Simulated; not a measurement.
Crystals of one structure type (Cu3Au type) and one family of elements, relaxed and computed with PBEsol (plane waves, PAW).

| crystal | V (Å³/atom) | highest Γ mode, no LO–TO term (cm⁻¹) |
|---|---|---|
| SiNi3 | 10.36 | ? |
| Ni3Ge | 10.95 | 299 |
| SnPt3 | 16.07 | 176 |
| Pt3Pb | 16.83 | 157 |

**Question.** Fit a straight line to ln ω against ln V and predict the withheld value.

**Answer.** Least squares on the 3 shown rows: ln ω = -1.45 × ln V + (9.173), with a scatter of 2 %. For SiNi3 this gives 325. The run itself gave 337, a miss somewhat larger than the scatter. With only three rows behind the line and SiNi3 beyond their range, that doesn't show that SiNi3 departs from the trend.

Standing as an ambient phase not checked: Ni3Ge, Cu3Au type; SnPt3, Cu3Au type; Pt3Pb, Cu3Au type. All cells were relaxed under the symmetry of their starts (and spin orders); stability against distortions was not tested throughout. Rows with no word on spin ran without spin polarisation. Scalar-relativistic: spin–orbit coupling is off unless named, which matters more the heavier the elements.

Potentials: the later of the program's two PAW sets.
